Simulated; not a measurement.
How far is this ZnSnO₂ from the hull?

These are results of an electronic-structure code, DFT PBE, scalar-relativistic, plane waves, PAW, not measurements. Settings: cutoff 420 eV, Γ-centred meshes spaced at most about 0.3 Å⁻¹ (2π included), Gaussian smearing. No spin polarisation.

Formation energies are uncorrected and refer to the elements' standard structures at the same level (O₂ as a molecule). The references include grey tin.

All energies are static (0 K, no zero-point motion). Weakly bound directions are ill-defined at this level, which has no dispersion term (ZnSnO2 P6/mmm, SnO P4/nmm).

The competitors are the elements and 12 reference phases of this chemical system (from databases or known types, among them Sn2O, Sn3O, Sn3O4, SnO, SnO2, Zn2Sn, Zn3Sn, Zn5O12), relaxed at the same level; other known phases may be missing.

The candidate was reached from: random cell.

```yaml
crystal:
  lattice:
    - [4.99464, 0.00000, 0.00000]
    - [-2.49732, 4.32548, 0.00000]
    - [0.00000, 0.00000, 7.63651]
  atoms:
    - { symbol: Zn, position: [0.00000, 0.00000, 0.50000] }
    - { symbol: Sn, position: [0.00000, 0.00000, 0.00000] }
    - { symbol: O, position: [0.00000, 0.00000, 0.73087] }
    - { symbol: O, position: [0.00000, 0.00000, 0.26913] }
```

The lowest competing mixture at this composition:

```json
{"phase": "SnO", "space group": "P4/nmm (No. 129)", "source": "COD", "share of atoms": "0.5000", "ΔE_f (eV/atom)": "-1.261"}
{"phase": "ZnO", "space group": "P6_3mc (No. 186)", "source": "Materials Project", "share of atoms": "0.5000", "ΔE_f (eV/atom)": "-1.424"}
```

Task: What are the hull's energy here, the candidate's formation energy and its margin?

Result: The hull lies at -1.342 eV/atom, the weighted sum of the last column. The candidate has -0.532 eV/atom, which is 0.81 eV/atom above it. The candidate matches no cell in the subsets of the Crystallography Open Database and the Materials Project at hand. The margin is far too high for a likely synthesis.
